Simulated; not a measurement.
Data sheet: Te₂Rh (DFT)

Te$_{2}$Rh:
```cif
data_RhTe2
_chemical_formula_sum 'Rh1 Te2'
_space_group_name_H-M_alt 'P 1'
_space_group_IT_number 1
_cell_length_a 3.96401
_cell_length_b 3.96401
_cell_length_c 5.49825
_cell_angle_alpha 90.000
_cell_angle_beta 90.000
_cell_angle_gamma 120.000
loop_
_space_group_symop_operation_xyz
  'x, y, z'
loop_
_atom_site_label
_atom_site_type_symbol
_atom_site_fract_x
_atom_site_fract_y
_atom_site_fract_z
_atom_site_occupancy
Rh1 Rh 0.00000 0.00000 0.00000 1
Te1 Te 0.33333 0.66667 0.24936 1
Te2 Te 0.66667 0.33333 0.75064 1
```

Space group P-3m1 (No. 164); conventional cell a = 3.964 Å, b = 3.964 Å, c = 5.498 Å, α = 90.00°, β = 90.00°, γ = 120.00°.

Method: DFT-PBE with PAW potentials. Structure relaxed to zero pressure with the same functional. Other levels are named where they apply.

**Cell and energy**

- Volume per atom = 24.94 Å³
- Density = 7.95 g/cm³
- Formation energy from the elements (no fitted shifts) = -0.38 eV/atom

**Electronic structure**

- Electronic character = metallic (no gap)
- Density of states at the Fermi level = 0.61 states/eV per atom (mean over ±0.08 eV)

**Mechanics**

- Bulk modulus (Birch–Murnaghan fit) = 38.8 GPa
- Pressure derivative B′ = 10.8

The workflow started from an entry of the Crystallography Open Database (COD), which files this formula under 2 space groups. Its standing as an ambient phase is unchecked. Symmetry was held in the PBE relaxation; whether a distortion lowers the energy is not shown. No spin polarisation was allowed. A crystal of weakly bound layers computed without a dispersion correction: the cell and the soft elastic constants depend strongly on that. With an odd number of electrons in the cell and no spin polarisation, the count alone makes it a metal. The references are the lowest solids computed at this level, not always the standard phases. Scalar-relativistic: spin–orbit coupling is off unless named, which matters more the heavier the elements.

Potentials: the later of the program's two PAW sets.
